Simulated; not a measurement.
Li2O2:
```yaml
crystal:
  lattice:
    - [3.11735, 0.00000, 0.00000]
    - [-1.55868, 2.69970, 0.00000]
    - [0.00000, 0.00000, 7.61043]
  atoms:
    - { symbol: Li, position: [0.00000, 0.00000, 0.00000] }
    - { symbol: Li, position: [0.00000, 0.00000, 0.50000] }
    - { symbol: Li, position: [0.33333, 0.66667, 0.25000] }
    - { symbol: Li, position: [0.66667, 0.33333, 0.75000] }
    - { symbol: O, position: [0.33333, 0.66667, 0.65170] }
    - { symbol: O, position: [0.66667, 0.33333, 0.34830] }
    - { symbol: O, position: [0.66667, 0.33333, 0.15170] }
    - { symbol: O, position: [0.33333, 0.66667, 0.84830] }
```

Relaxed with HSE06 in a plane-wave PAW code. Indices refer to the conventional cell of P6_3/mmc, a = b = 3.117 Å, c = 7.610 Å, α = β = 90.00°, γ = 120.00°.

**Question.** Simulate the powder diffraction pattern (Cu Kα, λ = 1.54184 Å; lines above 1 %) up to 2θ = 90°.

**Answer.** Simulated powder pattern, Cu Kα, λ = 1.54184 Å (kinematic, ideal powder, no thermal factors, no anomalous dispersion; the 30 strongest lines at most, above 1 %, up to 2θ = 90°):

```tsv
2θ (°)	d (Å)	I/Imax (%)	hkl
23.38	3.805	19	(0002)
33.18	2.700	34	(1 0 -1 0)
35.27	2.544	100	(1 0 -1 1)
40.99	2.202	30	(1 0 -1 2)
47.81	1.903	3.3	(0004)
49.29	1.849	14	(1 0 -1 3)
59.29	1.559	41	(1 1 -2 0)
59.43	1.555	10	(1 0 -1 4)
64.62	1.442	3.3	(1 1 -2 2)
69.66	1.350	1.8	(2 0 -2 0)
70.91	1.329	5.8	(2 0 -2 1)
71.10	1.326	22	(1 0 -1 5)
74.60	1.272	3.9	(2 0 -2 2)
74.86	1.268	2.0	(0006)
79.49	1.206	1.7	(1 1 -2 4)
80.62	1.192	2.4	(2 0 -2 3)
88.89	1.101	2.4	(2 0 -2 4)
```

The first step of the workflow began from a Materials Project structure, measured or hypothetical; the Crystallography Open Database files this formula in space group No. 194, but the cells were not matched. Whether it is the stable phase at ambient conditions was not checked. Symmetry was held in the HSE06 relaxation; its stability against distortions is not shown here.

Potentials: the later of the program's two PAW sets.
